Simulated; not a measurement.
# AcO in the antiNiAs structure

Method: PBEsol, scalar-relativistic; no spin polarisation; PAW, 600 eV, 10×10×6 k-mesh, Gaussian smearing of 0.05 eV; PAW files: the program's generated set soft_2.

Space group P6_3/mmc (No. 194). a = 3.780 Å, b = 3.780 Å, c = 6.202 Å, α = 90.00°, β = 90.00°, γ = 120.00°
| atom | site | symmetry | x | y | z |
| --- | --- | --- | --- | --- | --- |
| Ac | 2c | -6m2 | 0.3333 | 0.6667 | 0.2500 |
| O | 2a | -3m. | 0.0000 | 0.0000 | 0.0000 |

This is a trial structure made by placing the elements on a prototype's sites, so it needn't be the stable form.

The cell above was scaled in volume, and shape and atoms were relaxed at each volume within its symmetry. Energies are counted from the cell above.

The cell is relaxed to zero pressure at this level.

```json
{"V (Å³/atom)": "18.415", "ΔE (meV/atom)": "11.03", "P from the stress (GPa)": "4.85"}
{"V (Å³/atom)": "18.798", "ΔE (meV/atom)": "2.60", "P from the stress (GPa)": "2.29"}
{"V (Å³/atom)": "19.182", "ΔE (meV/atom)": "0.00", "P from the stress (GPa)": "0.00"}
{"V (Å³/atom)": "19.565", "ΔE (meV/atom)": "2.57", "P from the stress (GPa)": "-2.04"}
{"V (Å³/atom)": "19.949", "ΔE (meV/atom)": "9.70", "P from the stress (GPa)": "-3.82"}
```

Question: Do the energies and the pressures agree? Compare −ΔE/ΔV between neighbouring points (1 meV/Å³ = 0.1602 GPa) with the mean of their pressures.

Answer: 
```
interval (Å³/atom)  −ΔE/ΔV (GPa)  mean P (GPa)
    18.41 to 18.80           3.5           3.6
    18.80 to 19.18           1.1           1.1
    19.18 to 19.57          -1.1          -1.0
    19.57 to 19.95          -3.0          -2.9
```
They differ by 0.06 GPa at most.

Question: What do the two routes give for V0, B0 and B0′?

Answer: A third-order Birch–Murnaghan fit of the energies: V0 = 19.18 Å³/atom, B0 = 108 GPa, B0′ = 5.1. A polynomial of P in ln V, with B = −dP/d ln V at P = 0: V0 = 19.18 Å³/atom, B0 = 108 GPa, B0′ = 4.9.

B0·V0 = 107.9 GPa × 19.18 Å³ = 12.91 eV/atom sets the scale: near the minimum ΔE ≈ ½ B0 V0 x², with x = V/V0 − 1, and a pressure of 1.1 GPa squeezes the volume by about 1 %. At the ends of the curve: x = −4.0 % predicts 10.2 meV/atom and the run gives 11.0; x = +4.0 % predicts 10.5 meV/atom and the run gives 9.7. Compression costs more and expansion less than the parabola says, since the crystal stiffens as it shrinks; B0′ measures that.

Spin–orbit coupling, which matters for such heavy elements, is left out. The run is a metal.

Wall time of the runs with 4 atoms in the input, where recorded: PBEsol fixed-volume relaxation (4 runs), 4.8 to 8.4 s each; PBEsol single point, 9.5 s. They ran on 4 threads of Intel Xeon 6975P-C (Granite Rapids). Launch command: `dft run input.yaml --threads 4 --pin off --max-ram 4096MiB --backend cpu --events-out ev --progress --plain --runs-dir out`. This isn't a like-for-like benchmark. The hosts were shared, and the program was a development build.
